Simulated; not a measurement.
Input:

Relaxed Cu$_{3}$N (ReO3 type, space group Pm-3m):

```yaml
crystal:
  lattice:
    - [3.82686, 0.00000, 0.00000]
    - [0.00000, 3.82686, 0.00000]
    - [0.00000, 0.00000, 3.82686]
  atoms:
    - { symbol: N, position: [0.00000, 0.00000, 0.00000] }
    - { symbol: Cu, position: [0.50000, 0.00000, 0.00000] }
    - { symbol: Cu, position: [0.00000, 0.00000, 0.50000] }
    - { symbol: Cu, position: [0.00000, 0.50000, 0.00000] }
```

Scan: atom 2 (Cu, nearest neighbour N at 1.913 Å; its periodic images, 3.8 Å or more away, move with it) is displaced along Cartesian x, direction (1.000, 0.000, 0.000) in Cartesian axes, by s. The other atoms stay.

All values below come from PBE (plane waves to 420 eV, PAW, scalar-relativistic). k mesh 7×7×7 (Γ-centred), Fermi-Dirac smearing 0.05 eV. The energy includes the smearing's −TS. Left out: 4 of 11 points, with atoms too close for the PAW data. Cu3N is run without spin polarisation. Cu3N was relaxed with its symmetry unable to fall. The zero of ΔE is the undisplaced structure.

The scan covers s from -0.342 to 0.342 Å in 7 points.

Is the energy the same for equal positive and negative displacements?

Even: the same for both signs. With its periodic images moving along, the atom's site symmetry in this cell is 4/mmm.

What force acts on the atom along the line at s = -0.342 Å?

10.5 eV/Å.

What is the energy change at s = 0.342 Å?

1451 meV/cell.

What is the force constant k = d²E/ds² of this move at s = 0?

19.3 eV/Å².

(A displaced cell: forces are minus the slopes of the energy, force constants its curvatures, and phonons follow from these.)
